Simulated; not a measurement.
Zr2C:
```cif
data_C2Zr4
_chemical_formula_sum 'Zr4 C2'
_space_group_name_H-M_alt 'P 1'
_space_group_IT_number 1
_cell_length_a 3.60192
_cell_length_b 3.60192
_cell_length_c 6.90406
_cell_angle_alpha 90.000
_cell_angle_beta 90.000
_cell_angle_gamma 90.000
loop_
_space_group_symop_operation_xyz
  'x, y, z'
loop_
_atom_site_label
_atom_site_type_symbol
_atom_site_fract_x
_atom_site_fract_y
_atom_site_fract_z
_atom_site_occupancy
Zr1 Zr 0.00000 0.00000 0.00000 1
Zr2 Zr 0.50000 0.50000 0.00000 1
Zr3 Zr 0.50000 0.00000 0.36982 1
Zr4 Zr 0.00000 0.50000 0.63018 1
C1 C 0.50000 0.00000 0.72923 1
C2 C 0.00000 0.50000 0.27077 1
```

Relaxed with PBEsol.

Decompose the optical modes at the zone centre into irreducible representations, and say which are infrared and Raman allowed.

Point group 4/mmm: Γ_opt = 2A1g + 2A2u + B1g + 3Eg + 2Eu. Infrared: A2u, Eu. Raman: A1g, B1g, Eg.

Assign frequencies (DFPT, PBEsol (plane waves, PAW)).

Eu 122, B1g 123, Eg 176, A2u 224, Eg 238, Eu 244, A1g 252, Eg 307, A2u 412, A1g 412 cm⁻¹.

Subscripts of B labels follow the axes of the standard setting.

Space group P4/nmm. A made-up cell: these elements were put on the sites of a structure type; neither database checked (COD, Materials Project) lists it. Whether it is the stable phase at ambient conditions was not checked. Symmetry was held in the PBEsol relaxation; of distortions, only those at the zone centre were tested. The run is not spin-polarised. As this level gives no gap, phonon frequencies hold no LO–TO term and depend on the k-mesh and smearing (Fermi–Dirac, 0.1 eV here).

Potentials: the earlier of the program's two PAW sets. The files were generated under PBE; for other functionals the program regenerates the frozen cores, and for LDA and PBEsol the local potential too.
